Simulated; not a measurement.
CoLi4Nb6O18:
```
CELL_PARAMETERS angstrom
      5.15723     0.00000     0.00000
     -2.57861     4.46629     0.00000
      0.00000     0.00000    13.89062
ATOMIC_POSITIONS crystal
  Co 0.00000 0.00000 0.21394
  Li 0.66667 0.33333 0.55709
  Li 0.33333 0.66667 0.38831
  Li 0.33333 0.66667 0.88211
  Li 0.00000 0.00000 0.72188
  Nb 0.33333 0.66667 0.16442
  Nb 0.66667 0.33333 0.33839
  Nb 0.00000 0.00000 0.50354
  Nb 0.33333 0.66667 0.66884
  Nb 0.66667 0.33333 0.83636
  Nb 0.00000 0.00000 0.99425
  O  0.05221 0.73705 0.10597
  O  0.68485 0.94779 0.10597
  O  0.00769 0.36993 0.27223
  O  0.26295 0.31515 0.10597
  O  0.36224 0.99231 0.27223
  O  0.63007 0.63776 0.27223
  O  0.70357 0.04608 0.43682
  O  0.34251 0.29643 0.43682
  O  0.67618 0.71344 0.60240
  O  0.95392 0.65749 0.43682
  O  0.03726 0.32382 0.60240
  O  0.28656 0.96274 0.60240
  O  0.37378 0.38135 0.76777
  O  0.00757 0.62622 0.76777
  O  0.33398 0.03388 0.93056
  O  0.61865 0.99243 0.76777
  O  0.69989 0.66602 0.93056
  O  0.96612 0.30011 0.93056
```
Starting moments (μB, in the order of the atoms Co Li Li Li Li Nb Nb Nb Nb Nb Nb O O O O O O O O O O O O O O O O O O): 2.6 0.0 0.0 0.0 0.0 0.0 0.0 0.0 0.0 0.0 0.0 0.1 0.1 0.1 0.1 0.1 0.1 0.0 0.0 0.0 0.0 0.0 0.0 0.0 0.0 0.0 0.0 0.0 0.0.

Relaxed with r²SCAN. Special points in fractions of this cell's reciprocal vectors: Γ (0.000, 0.000, 0.000); M (0.500, 0.000, 0.000); K (0.333, 0.333, 0.000); A (0.000, 0.000, 0.500); L (0.500, 0.000, 0.500); H (0.333, 0.333, 0.500); H2 (0.333, 0.333, -0.500).

Problem. List the band energies nearest the valence-band maximum at these points for r²SCAN (plane waves, PAW).

Solution. In eV from the valence-band maximum; about four levels below and three above (degenerate sets whole), none deeper than 8.9 eV; points with the same levels are listed once.

```tsv
k	below	above
Γ ↑	-1.43 -1.43 -0.79 -0.79	2.06 2.06 2.37
M ↑	-1.63 -1.38 -0.88 -0.80	2.07 2.35 2.41
K ↑	-1.53 -1.49 -0.96 -0.72	2.15 2.20 2.23
A ↑	-1.43 -1.43 -0.80 -0.80	2.14 2.14 2.38
L ↑	-1.63 -1.38 -0.88 -0.81	2.10 2.36 2.43
H ↑	-1.53 -1.47 -0.97 -0.72	2.21 2.28 2.35
Γ ↓	-1.71 -1.71 -0.06 -0.06	1.68 1.97 1.97
M ↓	-1.86 -1.78 -0.18 0.00	1.59 2.06 2.30
K ↓	-1.87 -1.81 -0.17 -0.04	1.53 2.01 2.15
A ↓	-1.69 -1.69 -0.06 -0.06	1.68 2.01 2.01
L ↓	-1.88 -1.77 -0.18 0.00	1.59 2.06 2.30
H ↓	-1.89 -1.83 -0.17 -0.04	1.53 2.03 2.19
```

Space group P3. The start of the workflow was typed in or built on a structure type; neither database checked (COD, Materials Project) lists it. Whether it is the stable phase at ambient conditions was not checked. The cell was relaxed with r²SCAN under the symmetry of its start; whether a distortion lowers the energy is not shown. Spin order of the final state: ferromagnetic, the only order run, not a proven ground state. Other orbital occupations within this spin state were not tried. No Hubbard U is applied. Spin–orbit coupling is left out wherever it is not named.

Potentials: the later of the program's two PAW sets.
